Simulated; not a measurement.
An input:

Input:
```yaml
crystal:
  lattice:
    - [2.8899998195, 0.0, 0.0]
    - [-1.4449999097, 2.5028132606, 0.0]
    - [0.0, 0.0, 2.83]
  atoms:
    - { symbol: N, position: [0.0, 0.0, 0.0] }
    - { symbol: W, position: [0.3333333333, 0.6666666667, 0.5] }
kpoints:
  mp_grid: { grid: [9, 9, 8] }
basis: { xc_grid: 2 }
hamiltonian:
  xc: lda
  pseudopotentials: { paw: { folder: ./paw }, kind: paw }
scf:
  occupations: { method: gaussian, width: 0.05 }
relax:
  f_tol: 0.02
  max_steps: 150
  cell: {}
output: { eigenvalues: true }
```

### Question
How many symmetry operations and irreducible k-points will the run report?

### Answer
12 operations, 60 of 648 k-points.

### Question
With a cutoff of 420 eV, how many plane waves at Γ?

### Answer
405.

It took very roughly 16 core-seconds on shared server cores.

Space group P-6m2. The workflow started from an entry of the Crystallography Open Database (COD), which files this formula under 2 space groups. Its standing as an ambient phase is unchecked. Symmetry was held in the LDA relaxation; whether a distortion lowers the energy is not shown. No spin polarisation was allowed. Scalar-relativistic: spin–orbit coupling is off unless named, which matters more the heavier the elements.

Potentials: the earlier of the program's two PAW sets. The files were generated under PBE; for other functionals the program regenerates the frozen cores, and for LDA and PBEsol the local potential too.

The program is a plane-wave DFT code.
